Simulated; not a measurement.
RbSb2:
```cif
data_Rb4Sb8
_chemical_formula_sum 'Rb4 Sb8'
_space_group_name_H-M_alt 'C2/m'
_space_group_IT_number 12
_space_group_name_Hall '-C 2y'
_cell_length_a 14.07387
_cell_length_b 4.19667
_cell_length_c 8.72023
_cell_angle_alpha 90.000
_cell_angle_beta 105.145
_cell_angle_gamma 90.000
loop_
_space_group_symop_operation_xyz
  'x, y, z'
  '-x, -y, -z'
  '-x, y, -z'
  'x, -y, z'
  'x+1/2, y+1/2, z'
  '-x+1/2, -y+1/2, -z'
  '-x+1/2, y+1/2, -z'
  'x+1/2, -y+1/2, z'
loop_
_atom_site_label
_atom_site_type_symbol
_atom_site_symmetry_multiplicity
_atom_site_Wyckoff_symbol
_atom_site_fract_x
_atom_site_fract_y
_atom_site_fract_z
_atom_site_occupancy
Rb1 Rb 4 i 0.16332 0.00000 0.69758 1
Sb1 Sb 4 i 0.06626 0.50000 0.31179 1
Sb2 Sb 4 i 0.09555 0.00000 0.10906 1
```
(The calculation used a cell of 6 atoms; values per cell refer to that cell.)

Relaxed at zero pressure with r²SCAN in a plane-wave PAW code.

### Question
The volume is lowered by 6 % and shape and atoms relax at that volume. What pressure results, and how do the axes share the change?

### Answer
1.2 GPa; a -2.3 %, b -1.2 %, c -2.6 %; the energy rises by 8 meV/atom.

### Question
The gap sampled on the k-mesh is 0.63 eV before. And after?

### Answer
0.68 eV.

### Question
Give the new structure.

### Answer

Space group C2/m (No. 12); a = 13.7543 Å, b = 4.1452 Å, c = 8.4923 Å, α = 90.00°, β = 105.16°, γ = 90.00°

| atom | site | symmetry | x | y | z |
|---|---|---|---|---|---|
| Rb | 4i | m | 0.1635 | 0.0000 | 0.7001 |
| Sb | 4i | m | 0.0676 | 0.5000 | 0.3174 |
| Sb | 4i | m | 0.0979 | 0.0000 | 0.1090 |

The phase is kept; no other phase was compared at this pressure.

The first step of the workflow began from a Materials Project structure, measured or hypothetical; the Crystallography Open Database copy checked does not list it. Whether it is the stable phase at ambient conditions was not checked. The cell was relaxed with r²SCAN under the symmetry of its start; whether a distortion lowers the energy is not shown. Spin–orbit coupling is left out wherever it is not named.

Potentials: the later of the program's two PAW sets.
